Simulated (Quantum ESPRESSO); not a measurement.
# Quadrupole interaction in BaBrF

```
BaBrF
1.0
    4.50800     0.00000     0.00000
    0.00000     4.50800     0.00000
    0.00000     0.00000     7.44100
Ba Br F
2 2 2
Direct
  0.50000   0.00000   0.19399
  0.00000   0.50000   0.80601
  0.50000   0.00000   0.64737
  0.00000   0.50000   0.35263
  0.00000   0.00000   0.00000
  0.50000   0.50000   0.00000
```
The cell was made here from an entry of the Crystallography Open Database (unchecked): atoms relaxed with PBE in the measured cell (PBE without dispersion, pw.x of a modified build of Quantum ESPRESSO, symmetry kept).  Stability against distortions was not tested.

Computed: field gradients by PBE PAW (JTH datasets; density from pw.x of Quantum ESPRESSO, gradients reconstructed from it by a script), 22.5 Ha, k-mesh 5×5×3 through Γ.

```
site             site symmetry  Vzz (a.u.)   η_Q   ∣C_Q∣ (MHz)
---------------  -------------  ----------  ----  ------------
Ba (atoms 1, 2)            4mm       0.232  0.00  13.4 (¹³⁷Ba)
Br (atoms 3, 4)            4mm      -0.180  0.00   13.3 (⁷⁹Br)
F (atoms 5, 6)            -4m2  under 0.02     –             –
```

Quadrupole moments taken as inputs (sizes, barn, from the tables of PySCF and pymatgen): ¹³⁷Ba 0.245, ⁷⁹Br 0.313.

Principal values are ordered |Vxx| ≤ |Vyy| ≤ |Vzz|, η = (Vxx − Vyy)/Vzz, and C_Q = eQVzz/h is given by its size. Cores are frozen. Against all-electron runs on small test molecules, this scheme's |Vzz| missed by −5 % on Br. Ba had no test against all-electron runs. Spin–orbit coupling is left out, a limit on Ba.
